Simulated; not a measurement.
Input:

Input:
```yaml
crystal:
  lattice:
    - [2.7193304087, 0.0, 0.0]
    - [-1.3596652043, 2.378797187, 0.0]
    - [0.0, 0.0, 26.0]
  periodic: [true, true, false]
  atoms:
    - { symbol: Ag, position: [0.0, 0.0, 0.5] }
kpoints:
  mp_grid: { grid: [30, 30, 1] }
hamiltonian:
  xc: r2scan
  dispersion: d4
  pseudopotentials: { kind: paw }
scf:
  occupations: { method: gaussian, width: 0.1 }
relax:
  f_tol: 0.005
  max_steps: 150
output:
  eigenvalues: true
  stress: true
  write_potential: true
  volumetric_format: []
```

Output (shortened):

```
WARN output.stress: scf.convergence.dr2_threshold = 1e-7 eV (the SCF's general default) is looser than the 1e-10 eV advised for a printed stress (1e-10 eV for …
Pseudopotential: Ag, paw, valence charge 19
Functional definition: r2SCAN
Crystal: 1 atoms, lattice volume = 168.187 Å³
Basis set: ecut = 500 eV, 4167 PW (Γ), exchange–correlation on 80×80×768 points (64 copies of the dense FFT grid, shifted against one another)
Bands: 14, of which v1, the nominal top of the filled ones, is band 10 counted from 1 (9 counted from 0)
Symmetry: 8 space group operations
Space group: Cmmm (ITA 65), of the structure as read, at distance tolerance 5.5e-5 Å
k-points: 241 of 900
SCF iter   1: F=—  HF=-7603.391489 eV  |F-HF|=—  |Δ(HF+E_count)|=         —  Δρ=3.72e-3  dr2=2.55e-2  dr2_τ=1.77e-3  ethr=1.77e-3  ⟨swp⟩=8.6  Hψ=24451  notcnv=0
preconditioner: auto → LDOS
SCF iter   2: F=—  HF=-7603.405803 eV  |F-HF|=—  |Δ(HF+E_count)|=   1.43e-2  Δρ=5.64e-3  dr2=4.70e-2  dr2_τ=2.00e-3  ethr=1.34e-4  ⟨swp⟩=3.1  Hψ=10296  notcnv=0  defer=107
SCF iter   3: F=—  HF=-7603.392541 eV  |F-HF|=—  |Δ(HF+E_count)|=   1.33e-2  Δρ=1.13e-3  dr2=1.88e-3  dr2_τ=9.65e-5  ethr=1.34e-4  ⟨swp⟩=2.4  Hψ=6869  notcnv=0  defer=105
SCF iter   4: F=—  HF=-7603.391958 eV  |F-HF|=—  |Δ(HF+E_count)|=   5.83e-4  Δρ=1.21e-4  dr2=1.75e-5  dr2_τ=1.86e-6  ethr=9.92e-6  ⟨swp⟩=3.4  Hψ=7693  notcnv=0  defer=105
SCF iter   5: F=—  HF=-7603.392005 eV  |F-HF|=—  |Δ(HF+E_count)|=   4.70e-5  Δρ=1.92e-5  dr2=3.81e-7  dr2_τ=1.45e-7  ethr=9.20e-8  ⟨swp⟩=3.1  Hψ=6599  notcnv=0  defer=104
SCF iter   6: F=-7603.392005 eV  HF=-7603.392005 eV  |F-HF|=8.73e-9  |Δ(HF+E_count)|=   1.29e-7  Δρ=5.15e-6  dr2=1.32e-8  dr2_τ=7.24e-9  ethr=5.26e-10  ⟨swp⟩=21.9  Hψ=35694  notcnv=0
SCF 1 converged in 6 iterations: F = -7603.392005 eV  dr2 = 1.32e-8
relax step   1: F+E_penalty+E_count = -7603.39200483 eV  Δ(F+E_penalty+E_count) = +0.000e0 eV  max|allowed force component| = 0.000e0 eV/Å  Δτ_max = 0.0000 Å  (6 SCF iters, accepted)
Crystal: 1 atoms, lattice volume = 168.187 Å³
iter 1 solved again at ethr=6.94e-11 eV; its pass at ethr=3.10e-3 eV (dr2=1.32e-8 eV) is discarded
SCF iter   1: F=—  HF=-7603.392005 eV  |F-HF|=—  |Δ(HF+E_count)|=         —  Δρ=5.15e-6  dr2=1.32e-8  dr2_τ=7.24e-9  ethr=6.94e-11  ⟨swp⟩=1.1  Hψ=17915  notcnv=0
preconditioner: auto → LDOS
SCF iter   2: F=-7603.392005 eV  HF=-7603.392005 eV  |F-HF|=1.03e-8  |Δ(HF+E_count)|=   1.46e-8  Δρ=2.80e-6  dr2=1.23e-8  dr2_τ=5.40e-10  ethr=6.94e-11  ⟨swp⟩=15.5  Hψ=29012  notcnv=0
SCF 2 converged in 2 iterations: F = -7603.392005 eV  dr2 = 1.23e-8
WARN: The output density's exchange-correlation potential varies sharply where the density is thin …
SCF converged after 2 iterations
Free energy (F): -7603.392005 eV
Harris-Foulkes:  -7603.392005 eV  (|F-HF|=1.03e-8)
Internal energy: -7603.391368 eV  (E = F + TS)
E sigma→0 (E₀):  -7603.391687 eV
Entropy (-TS):   -0.000637 eV (-0.637 meV/atom)
Fermi energy:    -4.560635 eV
--- Per-component energies (eV) ---
  E_band       = -659.292189
  E_kinetic    = 528.649915
  E_local      = -32432.335507  (includes V_loc(G=0)·N_el)
  E_nonlocal   = 81.503852
  E_hartree    = 15917.310646
  E_xc         = -177.724467
  E_vxc        = -262.427226  (∫ρ·V_xc dr)
  E_paw        = -3923.030804  (= ΣΔE_a)
  E_vpaw       = -428.596703  (= ΣTr[D̂ρ^β])
  E_aug_tail   = 0.000059  (compensation charges beyond the density's cutoff)
  E_vtau       = 19.280943  (kinetic-family band-sum trace: ∫τ·v_τ [+ j·A + Jᵃ·Aᵃ] dr)
  E_ewald      = 12402.805746
  E_disp       = -0.061497  (pairwise vdW)
  E_core_change = -0.509311  (= ΣΔE_core)
  E_smearing   = -0.000637  (= −TS)
  E_closure    = 0.000000  (closes the sum)
  Σ components = -7603.392005   (vs F -7603.392005, Δ=0.00e0)
  [band-id]    e_kinetic+e_local+e_nonlocal+2·e_hartree+e_vxc+e_vpaw+e_augmentation_tail+e_vtau = -659.303376   (vs E_band -659.292189, Δ=-1.12e-2)
--- Forces (eV/Å), atoms counted from 1 ---
  atom   1  Ag     0.00000000     0.00000000     0.00000000
  max |Σ_I F_I| component: 0.0 eV/Å
--- 2D stress c σ (N/m, compression-positive) ---
        0.681431       0.000000       0.000000
        0.000000       0.267677       0.000000
        0.000000       0.000000       0.000000
  P = ½ c Tr σ = 0.4746 N/m
--- Band table (eV; the first three rows and the last of 241) ---
  k-point 0: bands = ["-98.6741", "-61.2122", "-61.2099", "-61.2042", "-10.9977", "-9.1717", "-9.0581", "-8.1390", "-7.6291", "-7.6072", "-3.6573", "-0.0781 (-0.1000°)", "0.2349", "0.7186"]
  k-point 1: bands = ["-98.6738", "-61.2149", "-61.2105", "-61.2038", "-10.9641", "-9.1838", "-9.0376", "-8.1242", "-7.6658", "-7.6113", "-3.6014", "-0.0494 (-0.0712°)", "0.2652", "0.7476"]
  k-point 2: bands = ["-98.6730", "-61.2228", "-61.2124", "-61.2029", "-10.8661", "-9.2176", "-8.9768", "-8.0792", "-7.7697", "-7.6235", "-3.4397", "0.0366 (0.0153°)", "0.3563", "0.8343"]
  k-point 240: bands = ["-98.6466", "-61.4190", "-61.3159", "-61.1733", "-9.7505", "-9.3138", "-8.7537", "-8.4239", "-7.7621", "-2.3867", "2.4985", "4.6985 (4.6972°)", "5.1428", "5.3763"]
  ° read free of the cell's end (the report's vacuum.weakly_bound_levels)
--- Relaxed structure (1 steps of the walk, 1 accepted, 0 SCFs on fresh bases) ---
  F+E_penalty+E_count = -7603.39200483 eV   max|allowed force component| = 0.000e0 eV/Å
  cell:  # Å, volume = 168.1871 Å³
    - [2.7193304087, -2.8578895696288223e-11, 0.0]
    - [-1.359665204325, 2.3787971870142894, 0.0]
    - [0.0, 0.0, 26.0]
  atoms:
    - { symbol: Ag, position: [0.0, 0.0, 0.5] }
```

Cost: very roughly 110 core-seconds on shared cores.

This run is a variant of the relaxed cell: strain -1 % along x, +0 % along y, atoms relaxed.

The layer was typed in or built on a layer type; whether it exists free-standing was not checked. It is flat by the symmetry kept. The strained cell keeps its size and symmetry.

Potentials: the later of the program's two PAW sets.

The program is a plane-wave DFT code.
